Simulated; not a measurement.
A run. Input:

Input:
```yaml
crystal:
  lattice:
    - [5.9705620817, 0.0, 0.0]
    - [0.0, 5.9705620817, 0.0]
    - [0.0, 0.0, 5.9705620817]
  atoms:
    - { symbol: Cs, position: [0.0, 0.0, 0.0] }
    - { symbol: Pb, position: [0.5, 0.5, 0.5] }
    - { symbol: Br, position: [0.0, 0.5, 0.5] }
    - { symbol: Br, position: [0.5, 0.5, 0.0] }
    - { symbol: Br, position: [0.5, 0.0, 0.5] }
kpoints:
  mp_grid: { grid: [3, 3, 3] }
hamiltonian:
  xc: hse06
  pseudopotentials: { kind: paw }
magnetization: { noncollinear: true, spin_orbit: true }
scf:
  n_extra_bands: 12
  occupations: { method: gaussian, width: 0.02 }
output:
  eigenvalues: true
  eigenstates:
    e_range: [-9.0, 11.5]
    kpoints:
      - [0.5, 0.5, 0.5]  # VBM
      - [-0.5, -0.5, -0.5]  # CBM
      - [0.0, 0.0, 0.0]  # GAMMA
      - [0.5, 0.5, 0.5]  # R
      - [0.5, 0.5, 0.0]  # M
      - [0.0, 0.5, 0.0]  # X
```

Output (shortened):

```
Pseudopotential: Cs, paw_fr, valence charge 9
Pseudopotential: Pb, paw_fr, valence charge 14
Pseudopotential: Br, paw_fr, valence charge 7
Functional definition: HSE06
non-collinear run that drives no moment, with spin-orbit …
Crystal: 5 atoms, lattice volume = 212.836 Å³
Basis set: ecut = 420 eV, 4139 PW (Γ)
Bands: 56, of which v1, the nominal top of the filled ones, is band 44 counted from 1 (43 counted from 0)
Symmetry: 48 space group operations + 48 with time reversal
k-points: 4 of 27
Projection manifold: j_resolved (fully-relativistic pseudo-atomic orbitals)
SCF iter   1: F=—  HF=-25978.161266 eV  |F-HF|=—  |Δ(HF+E_count)|=         —  Δρ=1.78e-2  dr2=2.01e0  dr2_m=0.00e0 (ungated)  ethr=1.00e-1  |M|=0.00e0 ∫|m|=0.00e0 μB  |m|>n=0.0e0 m-floor=0.0e0 τ_xc=0.0e0  β_m=0.30  ⟨swp⟩=8.0  Hψ=796  notcnv=0
preconditioner: auto → none
SCF iter   2: F=—  HF=-25977.430595 eV  |F-HF|=—  |Δ(HF+E_count)|=   7.31e-1  Δρ=1.01e-2  dr2=6.02e-1  dr2_m=0.00e0 (ungated)  ethr=4.56e-3  |M|=0.00e0 ∫|m|=0.00e0 μB  |m|>n=0.0e0 m-floor=0.0e0 τ_xc=0.0e0  β_m=0.48  ⟨swp⟩=5.8  Hψ=584  notcnv=0  defer=20
iter 3 solved again at ethr=2.79e-5 eV; its pass at ethr=1.37e-3 eV (dr2=1.23e-2 eV) is discarded
SCF iter   3: F=—  HF=-25977.163621 eV  |F-HF|=—  |Δ(HF+E_count)|=   2.67e-1  Δρ=2.59e-3  dr2=1.25e-2  dr2_m=0.00e0 (ungated)  ethr=2.79e-5  |M|=0.00e0 ∫|m|=0.00e0 μB  |m|>n=0.0e0 m-floor=0.0e0 τ_xc=0.0e0  β_m=0.66  ⟨swp⟩=4.8  Hψ=1302  notcnv=0  defer=24
SCF iter   4: F=—  HF=-25977.168081 eV  |F-HF|=—  |Δ(HF+E_count)|=   4.46e-3  Δρ=9.07e-4  dr2=2.66e-3  dr2_m=0.00e0 (ungated)  ethr=2.79e-5  |M|=0.00e0 ∫|m|=0.00e0 μB  |m|>n=0.0e0 m-floor=0.0e0 τ_xc=0.0e0  β_m=0.58  ⟨swp⟩=5.0  Hψ=672  notcnv=0  defer=24
SCF iter   5: F=-25977.167582 eV  HF=-25977.167629 eV  |F-HF|=4.64e-5  |Δ(HF+E_count)|=   4.52e-4  Δρ=3.28e-4  dr2=2.19e-4  dr2_m=0.00e0 (ungated)  ethr=6.05e-6  |M|=0.00e0 ∫|m|=0.00e0 μB  |m|>n=0.0e0 m-floor=0.0e0 τ_xc=0.0e0  ⟨swp⟩=5.0  Hψ=604  notcnv=0  defer=20
SCF 1 stopped early in 5 iterations: F = -25977.167582 eV  dr2 = 2.19e-4
Crystal: 5 atoms, lattice volume = 212.836 Å³
Projection manifold: j_resolved (fully-relativistic pseudo-atomic orbitals)
Exchange kernel: α = 0.2500, screened, ω = 0.2079 Å⁻¹, Wigner–Seitz truncation, v(0) = 1042.1567 eV·Å³, q-mesh 3×3×3, nearest image of the exchange supercell L …
Frozen-core exchange: fock
SCF iter   1: F=—  HF=-25954.343696 eV  |F-HF|=—  |Δ(HF+E_count)|=         —  Δρ=3.58e-3  dr2=2.89e-2  dr2_m=0.00e0 (ungated)  ethr=4.97e-6  |M|=0.00e0 ∫|m|=0.00e0 μB  |m|>n=0.0e0 m-floor=0.0e0 τ_xc=0.0e0  β_m=0.30  ⟨swp⟩=12.2  Hψ=1188  notcnv=0
preconditioner: auto → none
SCF iter   2: F=—  HF=-25954.336283 eV  |F-HF|=—  |Δ(HF+E_count)|=   7.41e-3  Δρ=2.09e-3  dr2=9.71e-3  dr2_m=0.00e0 (ungated)  ethr=4.97e-6  |M|=0.00e0 ∫|m|=0.00e0 μB  |m|>n=0.0e0 m-floor=0.0e0 τ_xc=0.0e0  β_m=0.51  ⟨swp⟩=5.2  Hψ=716  notcnv=0
SCF iter   3: F=—  HF=-25954.333188 eV  |F-HF|=—  |Δ(HF+E_count)|=   3.10e-3  Δρ=4.58e-4  dr2=1.79e-3  dr2_m=0.00e0 (ungated)  ethr=4.97e-6  |M|=0.00e0 ∫|m|=0.00e0 μB  |m|>n=0.0e0 m-floor=0.0e0 τ_xc=0.0e0  β_m=0.51  ⟨swp⟩=5.0  Hψ=662  notcnv=0  defer=4
SCF iter   4: F=—  HF=-25954.341592 eV  |F-HF|=—  |Δ(HF+E_count)|=   8.40e-3  Δρ=4.42e-4  dr2=6.30e-4  dr2_m=0.00e0 (ungated)  ethr=1.35e-6  |M|=0.00e0 ∫|m|=0.00e0 μB  |m|>n=0.0e0 m-floor=0.0e0 τ_xc=0.0e0  β_m=0.51  ⟨swp⟩=5.2  Hψ=716  notcnv=0  defer=2
SCF iter   5: F=—  HF=-25954.341371 eV  |F-HF|=—  |Δ(HF+E_count)|=   2.21e-4  Δρ=8.10e-5  dr2=3.10e-5  dr2_m=0.00e0 (ungated)  ethr=1.33e-6  |M|=0.00e0 ∫|m|=0.00e0 μB  |m|>n=0.0e0 m-floor=0.0e0 τ_xc=0.0e0  β_m=0.71  ⟨swp⟩=3.8  Hψ=478  notcnv=0
SCF iter   6: F=-25954.341483 eV  HF=-25954.341488 eV  |F-HF|=5.04e-6  |Δ(HF+E_count)|=   1.17e-4  Δρ=4.94e-5  dr2=8.85e-6  dr2_m=0.00e0 (ungated)  ethr=3.08e-8  |M|=0.00e0 ∫|m|=0.00e0 μB  |m|>n=0.0e0 m-floor=0.0e0 τ_xc=0.0e0  ⟨swp⟩=5.0  Hψ=704  notcnv=0  defer=2
SCF 2 stopped early in 6 iterations: F = -25954.341483 eV  dr2 = 8.85e-6
hybrid outer 1: dexx = +1.017e-2 eV, tail = 5.09e-5 eV
Crystal: 5 atoms, lattice volume = 212.836 Å³
Projection manifold: j_resolved (fully-relativistic pseudo-atomic orbitals)
Exchange kernel: α = 0.2500, screened, ω = 0.2079 Å⁻¹, Wigner–Seitz truncation, v(0) = 1042.1567 eV·Å³, q-mesh 3×3×3, nearest image of the exchange supercell L …
Frozen-core exchange: fock
SCF iter   1: F=—  HF=-25954.342095 eV  |F-HF|=—  |Δ(HF+E_count)|=         —  Δρ=2.70e-5  dr2=9.23e-7  dr2_m=0.00e0 (ungated)  ethr=5.78e-7  |M|=0.00e0 ∫|m|=0.00e0 μB  |m|>n=0.0e0 m-floor=0.0e0 τ_xc=0.0e0  β_m=0.30  ⟨swp⟩=8.8  Hψ=584  notcnv=0
preconditioner: auto → none
SCF iter   2: F=—  HF=-25954.342096 eV  |F-HF|=—  |Δ(HF+E_count)|=   1.08e-6  Δρ=2.03e-5  dr2=4.41e-7  dr2_m=0.00e0 (ungated)  ethr=1.99e-9  |M|=0.00e0 ∫|m|=0.00e0 μB  |m|>n=0.0e0 m-floor=0.0e0 τ_xc=0.0e0  β_m=0.45  ⟨swp⟩=5.2  Hψ=696  notcnv=0
SCF iter   3: F=—  HF=-25954.342096 eV  |F-HF|=—  |Δ(HF+E_count)|=   9.37e-8  Δρ=7.95e-6  dr2=1.64e-7  dr2_m=0.00e0 (ungated)  ethr=8.92e-10  |M|=0.00e0 ∫|m|=0.00e0 μB  |m|>n=0.0e0 m-floor=0.0e0 τ_xc=0.0e0  β_m=0.50  ⟨swp⟩=3.2  Hψ=530  notcnv=0
SCF iter   4: F=-25954.342096 eV  HF=-25954.342096 eV  |F-HF|=7.39e-9  |Δ(HF+E_count)|=   1.92e-8  Δρ=2.95e-6  dr2=7.38e-8  dr2_m=0.00e0 (ungated)  ethr=2.62e-10  |M|=0.00e0 ∫|m|=0.00e0 μB  |m|>n=0.0e0 m-floor=0.0e0 τ_xc=0.0e0  ⟨swp⟩=4.0  Hψ=464  notcnv=0  defer=2
SCF 3 converged in 4 iterations: F = -25954.342096 eV  dr2 = 7.38e-8
hybrid outer 2: dexx = +5.124e-7 eV, tail = 1.64e-7 eV, Δε = 6.19e-3 eV (about 4.14e-4 eV left of the loop's levels)
NSCF: frozen V_eff on 6 k-points
hybrid SCF converged: 2 outer / 10 inner (+5 warm-up), last move |dexx| = 5.12e-7 eV, tail = 1.64e-7 eV
Stability not checked (fock_operator)
Magnetization: |M| = 0.0000 μB,  M = (+0.0000, +0.0000, +0.0000) μB
Absolute magnetization: 0.0000 μB (∫|m|)
  site 0: m = (+0.0000, +0.0000, +0.0000) μB, |m| = 0.0000 μB  (R = 1.74 Å)
  site 1: m = (+0.0000, +0.0000, +0.0000) μB, |m| = 0.0000 μB  (R = 1.23 Å)
  site 2: m = (+0.0000, +0.0000, +0.0000) μB, |m| = 0.0000 μB  (R = 1.23 Å)
  site 3: m = (+0.0000, +0.0000, +0.0000) μB, |m| = 0.0000 μB  (R = 1.23 Å)
  site 4: m = (+0.0000, +0.0000, +0.0000) μB, |m| = 0.0000 μB  (R = 1.23 Å)
Free energy (F): -25954.342096 eV
Frozen-core exchange: fock
Harris-Foulkes:  -25954.342096 eV  (|F-HF|=7.39e-9)
Internal energy: -25954.342096 eV  (E = F + TS)
E sigma→0 (E₀):  -25954.342096 eV
Fermi energy:    3.386378 eV
--- Per-component energies (eV) ---
  E_band       = -317.983910
  E_kinetic    = 826.819412
  E_local      = -2714.454547  (includes V_loc(G=0)·N_el)
  E_nonlocal   = 590.294806
  E_hartree    = 999.137647
  E_xc         = -940.190378
  E_vxc        = -456.480121  (∫ρ·V_xc dr)
  E_exx        = -86.967675  (= α·E_x^exact, valence–valence)
  E_paw        = -22393.610613  (= ΣΔE_a)
  E_vpaw       = -388.501994  (= ΣTr[D̂ρ^β])
  E_aug_tail   = 0.000042  (compensation charges beyond the density's cutoff)
  E_ewald      = -2234.465853
  E_core_change = -0.904937  (= ΣΔE_core)
  E_smearing   =  0.000000  (= −TS)
  E_closure    =  0.000000  (closes the sum)
  Σ components = -25954.342096   (vs F -25954.342096, Δ=0.00e0)
  [band-id]    e_kinetic+e_local+e_nonlocal+2·e_hartree+e_vxc+2·e_exx+e_vpaw+e_augmentation_tail = -317.982458   (vs E_band -317.983910, Δ=1.45e-3)
--- Band table (eV) ---
  k-point 0: bands = ["-20.2365", "-20.2365", "-16.9630", "-16.9630", "-16.9630", "-16.9630", "-14.4454", "-14.4454", "-14.4454", "-14.4454", "-14.2939", "-14.2939", "-13.1915", "-13.1915", "-12.4896", "-12.4896", "-12.4896", "-12.4896", "-7.2286", "-7.2286", …
  k-point 1: bands = ["-20.2358", "-20.2358", "-16.9631", "-16.9631", "-16.9553", "-16.9553", "-14.4454", "-14.4454", "-14.4000", "-14.4000", "-14.2946", "-14.2946", "-13.0730", "-13.0730", "-12.6989", "-12.6989", "-12.4884", "-12.4884", "-7.2230", "-7.2230", …
  k-point 2: bands = ["-20.2352", "-20.2352", "-16.9594", "-16.9594", "-16.9513", "-16.9513", "-14.4245", "-14.4245", "-14.3705", "-14.3705", "-14.2953", "-14.2953", "-12.9835", "-12.9835", "-12.7440", "-12.7440", "-12.6144", "-12.6144", "-7.2252", "-7.2252", …
  k-point 3: bands = ["-20.2346", "-20.2346", "-16.9514", "-16.9514", "-16.9514", "-16.9514", "-14.3707", "-14.3707", "-14.3705", "-14.3705", "-14.2960", "-14.2960", "-12.9282", "-12.9282", "-12.7453", "-12.7453", "-12.7376", "-12.7376", "-7.2353", "-7.2353", …
```

Cost: about 16 core-minutes (a rough figure) on shared cores.

The points marked VBM and CBM come from a semilocal run.

Space group Pm-3m (cubic perovskite). This is a known high-temperature phase of the composition, computed here at zero pressure and temperature. The HSE06 relaxation kept the symmetry of its start; whether a distortion lowers the energy is not shown.

Potentials: the later of the program's two PAW sets.

The program is a plane-wave DFT code.
